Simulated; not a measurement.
Here is the system:

AgI (zinc blende, space group No. 216), a = 6.620 Å, b = 6.620 Å, c = 6.620 Å, α = 90.00°, β = 90.00°, γ = 90.00°; the cell used has 2 atoms.

This is the HSE06-relaxed structure.

Problem. All from the unnamed program at the HSE06 level (PAW), unless another level is named. Predict the gap with spin–orbit coupling.

Solution. 2.23 eV (at the special points and the edges found without it).

Problem. Give the band gap.

Solution. 2.50 eV (direct).

Problem. Next, the valence-band maximum?

Solution. at Γ.

Space group F-43m (zinc blende). The cell was relaxed with HSE06 under the symmetry of its start. The run is not spin-polarised. The hybrid was solved on a coarse mesh, the path and, where they were found, the r²SCAN edge points; its band edges are the extreme levels among these. Scalar-relativistic: spin–orbit coupling is off unless named, which matters more the heavier the elements.

Potentials: the earlier of the program's two PAW sets.
